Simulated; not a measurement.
The relaxed structure here is a generated cell of Co2Si: the first start was made by placing the elements on the sites of a structure type, and the end was not matched to a known phase here, so it may be hypothetical.

A relaxed structure of Co₂Si. Space group P-31m (No. 162). The numbers are results of PBE (plane waves to 420 eV, PAW, scalar-relativistic), not measurements.

```cif
data_Co6Si3
_chemical_formula_sum 'Co6 Si3'
_space_group_name_H-M_alt 'P-31m'
_space_group_IT_number 162
_space_group_name_Hall '-P 3 2'
_cell_length_a 4.72328
_cell_length_b 4.72328
_cell_length_c 5.94935
_cell_angle_alpha 90.000
_cell_angle_beta 90.000
_cell_angle_gamma 120.000
loop_
_atom_site_label
_atom_site_type_symbol
_atom_site_symmetry_multiplicity
_atom_site_Wyckoff_symbol
_atom_site_fract_x
_atom_site_fract_y
_atom_site_fract_z
_atom_site_occupancy
Co1 Co 6 k 0.58336 0.58336 0.19217 1
Si1 Si 1 a 0.00000 0.00000 0.00000 1
Si2 Si 2 d 0.33333 0.66667 0.50000 1
```

For Co2Si, the volume per atom comes out as 12.77 Å³ and the band gap is zero (metallic). The density of states at the Fermi level is about 1.5 states/eV/atom (0.05 eV Fermi–Dirac broadening, 11×11×8 k-mesh) and the magnetic moment comes out as net 0.54 μB/atom, ferromagnetic. The shortest distances comes out as Co–Si 2.28 Å; Co–Co 2.42 Å; Si–Si 2.73 Å. The k-mesh comes out as 11×11×8.

Spin state reached: ferromagnetic (net 0.54 μB/atom), from parallel starting moments; other spin orders were not run from this start.

The run could not lose the symmetry of its start, so the end can be a saddle point.
